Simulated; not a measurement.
One stationary structure of SiRu. Space group Pm-3m (No. 221), CsCl type. Calculation: PBEsol (plane waves to 420 eV, PAW, scalar-relativistic).

```xyz
2
Lattice="2.9100 0.0000 0.0000 0.0000 2.9100 0.0000 0.0000 0.0000 2.9100" Properties=species:S:1:pos:R:3 pbc="T T T"
Ru     0.0000     0.0000     0.0000
Si     1.4550     1.4550     1.4550
```

```json
{
  "volume_per_atom": "12.32 Å³",
  "band_gap": "zero (metallic)",
  "Density of states at the Fermi level": "about 0.19 states/eV/atom (0.05 eV Fermi–Dirac broadening, 16×16×16 k-mesh)",
  "shortest_distances": "Ru–Si 2.52 Å; Ru–Ru 2.91 Å; Si–Si 2.91 Å",
  "k-mesh": "16×16×16"
}
```

Band energies at high-symmetry points (eV from the Fermi level; labels of this space group; no spin-orbit coupling), from −5 eV up to 2.2 eV:

```csv
point,energies
Γ,-1.02 -1.02 -1.02
X,-4.35 -3.49 -3.49 -0.68 1.07
M,-4.74 -4.40 -4.40 -2.63 -2.63 0.57
R,-3.29 0.68 0.68
```

No spin polarisation in the result.

The run could not lose the symmetry of its start.

The first start was generated by a random draw of sites in a space group. Materials Project lists a structure of SiRu in the same space group, Pm-3m (No. 221); the sites were not compared with it, nor with measured phases.
